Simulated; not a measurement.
Al2Cu (space group Fm-3m)

```cif
data_Al8Cu4
_chemical_formula_sum 'Al8 Cu4'
_space_group_name_H-M_alt 'Fm-3m'
_space_group_IT_number 225
_space_group_name_Hall '-F 4 2 3'
_cell_length_a 5.72675
_cell_length_b 5.72675
_cell_length_c 5.72675
_cell_angle_alpha 90.000
_cell_angle_beta 90.000
_cell_angle_gamma 90.000
loop_
_atom_site_label
_atom_site_type_symbol
_atom_site_symmetry_multiplicity
_atom_site_Wyckoff_symbol
_atom_site_fract_x
_atom_site_fract_y
_atom_site_fract_z
_atom_site_occupancy
Al1 Al 8 c 0.25000 0.25000 0.25000 1
Cu1 Cu 4 b 0.50000 0.50000 0.50000 1
```
(The calculation used a cell of 3 atoms; values per cell refer to that cell.)

The relaxed cell is deformed in two ways at once: its volume V is scaled, and at that volume it is stretched along z (the c axis of the conventional cell) so that c/a changes. Fractional atomic positions are held.

Computed with PBEsol (plane waves to 420 eV, PAW, scalar-relativistic). k mesh 14×14×14 (Γ-centred), Fermi-Dirac smearing 0.05 eV. Compression counts positive. With partly filled bands, the response to shear is sensitive to the k mesh, so small differences along c/a are uncertain. Al2Cu is run without spin polarisation. Al2Cu was relaxed with its symmetry unable to fall. The relaxation of Al2Cu began in I4/mmm and ended in this group. This structure of Al2Cu comes from the Materials Project and wasn't matched to a measured cell, so whether it has been observed is unchecked; the measured ambient cells at hand have space group No. 140. The last digit holds for this mesh only.

Changes of σzz (GPa) from the point V/V₀ = 1.000, (c/a)/(c/a)₀ = 1.000 when one coordinate moves alone (two changes are said to add if the coupling is within 5 % of the smaller one, nearly so within 20 %):

| point | change |
|---|---|
| V/V₀ = 1.000, (c/a)/(c/a)₀ = 0.960 | 3.14 |
| V/V₀ = 1.000, (c/a)/(c/a)₀ = 0.973 | 1.98 |
| V/V₀ = 1.000, (c/a)/(c/a)₀ = 0.987 | 0.91 |
| V/V₀ = 0.960, (c/a)/(c/a)₀ = 1.000 | 4.67 |
| V/V₀ = 0.973, (c/a)/(c/a)₀ = 1.000 | 3.00 |
| V/V₀ = 0.987, (c/a)/(c/a)₀ = 1.000 | 1.45 |
| V/V₀ = 1.013, (c/a)/(c/a)₀ = 1.000 | -1.35 |
| V/V₀ = 1.027, (c/a)/(c/a)₀ = 1.000 | -2.60 |
| V/V₀ = 1.040, (c/a)/(c/a)₀ = 1.000 | -3.76 |
| V/V₀ = 1.000, (c/a)/(c/a)₀ = 1.013 | -0.82 |
| V/V₀ = 1.000, (c/a)/(c/a)₀ = 1.027 | -1.60 |
| V/V₀ = 1.000, (c/a)/(c/a)₀ = 1.040 | -2.38 |

Question: Do the two effects add at V/V₀ = 0.987, (c/a)/(c/a)₀ = 1.027? Give the computed change.

Answer: The sum of the single changes is 1.45 + (-1.60) = -0.15; the calculation gives -0.22, so they add (within 5 % of the smaller single change).

Question: What is the change at V/V₀ = 1.040, (c/a)/(c/a)₀ = 0.960, where both move, and how far is it from the sum?

Answer: The sum of the single changes is -3.76 + (3.14) = -0.62; the calculation gives -0.94, so the coupling contributes -0.32 (under 20 % of the smaller single change, nearly additive).

(Under strain, the slope of the energy per volume gives the stress and its curvature an elastic modulus.)
